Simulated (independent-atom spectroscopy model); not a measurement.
Simulated without chemical shifts from Dirac-Slater cross sections, dipole angular factors and TPP-2M paths; analyser transmission is flat. The TPP-2M gap parameter is set to 0, which shortens the paths if the solid is an insulator. Listed are full shells bound by more than 14 eV, with kinetic energy above 150 eV and area above 1 % of the strongest (a doublet is listed only if both partners pass the cuts on binding and kinetic energy, and then whole if its stronger partner passes 1 %); Auger lines and the 2s levels of N, O and F are left out, and shallow levels are bands in real solids. Conditions: photon energy 1486.7 eV, 54.7° between source and analyser; density 7.351 g/cm³.

Question: Every element of the compound shows at least one peak. Which elements are present, and in what ratio?

| binding energy (eV) | relative intensity |
| --- | --- |
| 57.2 | 7.6 |
| 58.3 | 15.6 |
| 63.7 | 8.0 |
| 74.2 | 3.2 |
| 83.9 | 64.5 |
| 87.6 | 50.7 |
| 97.0 | 7.2 |
| 107.2 | 3.2 |
| 162.5 | 9.5 |
| 163.6 | 4.9 |
| 230.9 | 12.0 |
| 335.1 | 68.9 |
| 353.2 | 46.7 |
| 368.3 | 100.0 |
| 374.0 | 68.8 |
| 546.3 | 30.0 |
| 573.0 | 66.8 |
| 603.8 | 32.5 |
| 642.7 | 10.0 |
| 719.0 | 21.7 |
| 762.1 | 8.2 |

In this model the signal per atom, relative to the largest, is 1.00 for the peak at 335.1, 0.871 for the peak at 368.3, 0.131 for the peak at 230.9.

Answer: Ag₅Au₃S₄. Assignments: 57.2 Au 5p3/2, 58.3 Ag 4p3/2, 63.7 Ag 4p1/2, 74.2 Au 5p1/2, 83.9 Au 4f7/2, 87.6 Au 4f5/2, 97.0 Ag 4s, 107.2 Au 5s, 162.5 S 2p3/2, 163.6 S 2p1/2, 230.9 S 2s, 335.1 Au 4d5/2, 353.2 Au 4d3/2, 368.3 Ag 3d5/2, 374.0 Ag 3d3/2, 546.3 Au 4p3/2, 573.0 Ag 3p3/2, 603.8 Ag 3p1/2, 642.7 Au 4p1/2, 719.0 Ag 3s, 762.1 Au 4s. Intensity over signal per atom gives Au 68.9/1.00 ≈ 69, Ag 100.0/0.871 ≈ 110, S 12.0/0.131 ≈ 92, in the ratio 3 : 5 : 4.
